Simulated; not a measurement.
**CuAu-type PaRu**

Computed with an electronic-structure code (plane waves, PAW, 420 eV cutoff): PBE, scalar-relativistic, collinear spin, 10×10×10 k-mesh, Gaussian smearing of 0.05 eV. The datasets are the program's generated set soft_2.

```yaml
crystal:
  lattice:
    - [3.48170, 0.00000, 0.00000]
    - [0.00000, 3.48170, 0.00000]
    - [0.00000, 0.00000, 3.30205]
  atoms:
    - { symbol: Pa, position: [0.00000, 0.00000, 0.00000] }
    - { symbol: Ru, position: [0.50000, 0.50000, 0.50000] }
```

The cell came from substitution into a structure type; no database entry of this phase was matched, which doesn't show that none exists.

Magnetic state: non-magnetic, site spin moments none.

**Question.** Which orbitals carry the states at the Fermi level, and how many states are there?

**Answer.** Within 0.1 eV of it: Pa 5f 58 %, Pa 6d 22 %, Ru 4d 15 % (shares among the projected shells; no valence p shell of Pa is among them; no valence p shell of Ru is among them). The Fermi level sits on a steep edge: the density of states is 2.6, 3.2 and 4.3 states/eV per cell at −0.1, 0 and +0.1 eV.

Density of states (tetrahedra, averaged over 0.4 eV; states/eV per cell of 2 atoms; energy in eV from the Fermi level; projections on Löwdin-orthogonalised atomic orbitals, summed over sites):

| E | total | Pa 5f up | Pa 5f down | Ru 4d up | Ru 4d down | Pa 6d down |
| --- | --- | --- | --- | --- | --- | --- |
| -6.05 | 0.0 | 0.0 | 0.0 | 0.0 | 0.0 | 0.0 |
| -5.65 | 0.1 | 0.0 | 0.0 | 0.0 | 0.0 | 0.0 |
| -5.25 | 0.1 | 0.0 | 0.0 | 0.0 | 0.0 | 0.0 |
| -4.85 | 0.4 | 0.0 | 0.0 | 0.0 | 0.0 | 0.1 |
| -4.45 | 1.0 | 0.0 | 0.0 | 0.2 | 0.2 | 0.2 |
| -4.05 | 2.4 | 0.1 | 0.1 | 0.5 | 0.5 | 0.4 |
| -3.65 | 4.0 | 0.1 | 0.1 | 1.0 | 1.0 | 0.6 |
| -3.25 | 2.8 | 0.1 | 0.1 | 0.8 | 0.8 | 0.4 |
| -2.85 | 3.5 | 0.1 | 0.1 | 1.1 | 1.1 | 0.5 |
| -2.45 | 2.5 | 0.1 | 0.1 | 0.8 | 0.8 | 0.3 |
| -2.05 | 4.1 | 0.2 | 0.2 | 1.5 | 1.5 | 0.3 |
| -1.65 | 4.4 | 0.3 | 0.3 | 1.6 | 1.6 | 0.2 |
| -1.25 | 2.1 | 0.2 | 0.2 | 0.6 | 0.6 | 0.1 |
| -0.85 | 1.7 | 0.2 | 0.2 | 0.4 | 0.4 | 0.2 |
| -0.45 | 1.7 | 0.3 | 0.3 | 0.3 | 0.3 | 0.2 |
| -0.05 | 3.1 | 0.9 | 0.9 | 0.3 | 0.3 | 0.3 |
| 0.35 | 4.8 | 1.7 | 1.7 | 0.3 | 0.3 | 0.3 |
| 0.75 | 4.9 | 1.9 | 1.9 | 0.2 | 0.2 | 0.2 |
| 1.15 | 8.3 | 3.3 | 3.3 | 0.4 | 0.4 | 0.4 |
| 1.55 | 10.9 | 4.4 | 4.4 | 0.6 | 0.6 | 0.3 |
| 1.95 | 5.7 | 1.9 | 1.9 | 0.4 | 0.4 | 0.5 |
| 2.35 | 3.0 | 0.7 | 0.7 | 0.3 | 0.3 | 0.4 |
| 2.75 | 2.6 | 0.3 | 0.3 | 0.3 | 0.3 | 0.6 |
| 3.15 | 1.6 | 0.2 | 0.2 | 0.1 | 0.1 | 0.4 |
| 3.55 | 1.7 | 0.2 | 0.2 | 0.1 | 0.1 | 0.5 |
| 3.95 | 1.7 | 0.1 | 0.1 | 0.1 | 0.1 | 0.5 |

With 29 valence electrons in the calculation's cell and no magnetic order, the bands, two electrons each, can't all be full or empty: band theory demands a metal. (Only strong correlation, outside this picture, could make a Mott insulator of it.)

No spin–orbit coupling, a notable omission for heavy elements. The run wasn't fully tested for a lower electronic state.

Cost: the run behind this (2 atoms in its input, 2 SCF iterations) needed 57 s (wall time) on 2 threads (processor not recorded). The program was a development build.
